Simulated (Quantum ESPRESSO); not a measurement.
```xyz
6
Lattice="3.7167 0.0000 0.0000 0.0000 3.7167 0.0000 0.0000 0.0000 7.3965" Properties=species:S:1:pos:R:3 pbc="T T T"
Al     0.0000     0.0000     0.1855
Tl     1.8583     1.8583     3.3939
Cl     0.0000     0.0000     5.2404
F      0.0000     0.0000     1.9635
F      1.8583     0.0000     0.1557
F      0.0000     1.8583     0.1557
```
The cell was made here from a computed Materials Project entry: one of 4 F replaced by Cl, cell and atoms relaxed (PBE without dispersion, pw.x of a modified build of Quantum ESPRESSO, symmetry kept). The parent is AlTlF4 in P4/mmm; whether this form has been observed was not checked. The swapped cell is a model, not a known phase. Stability against distortions was not tested.

A lattice sum over point charges, one formal value an element (Al +3, Tl +1, F -1, Cl -1), with no Sternheimer factor, costs far less than a self-consistent run. Taken along the main axis of each site's self-consistent tensor, it gives:

```json
[
 {"site": "Al (atom 1)", "V along that axis, point charges (a.u.)": "0.005"},
 {"site": "Tl (atom 2)", "V along that axis, point charges (a.u.)": "0.001"},
 {"site": "Cl (atom 3)", "V along that axis, point charges (a.u.)": "0.051"},
 {"site": "F1 (atom 4)", "V along that axis, point charges (a.u.)": "0.128"},
 {"site": "F2 (atoms 5, 6)", "V along that axis, point charges (a.u.)": "0.237"}
]
```

Q: How do the values of PBE PAW (JTH datasets; density from pw.x of Quantum ESPRESSO, gradients reconstructed from it by a script) compare?

A: 
| site | Vzz, PAW (a.u.) | PAW over point charges |
|---|---|---|
| Al | -0.141 | -26 |
| Tl | 0.077 | – |
| Cl | 0.978 | 19 |
| F1 | 0.692 | 5.4 |
| F2 | 1.392 | 5.9 |
Along that axis the sign differs on Al.  Cores are frozen. Against all-electron runs on small test molecules, this scheme's |Vzz| missed by −7 % on Al, −3 to −9 % on Cl, −6 to +4 % (−29 % in KF) on F. Tl had no test against all-electron runs. Spin–orbit coupling is left out, a limit on Tl.
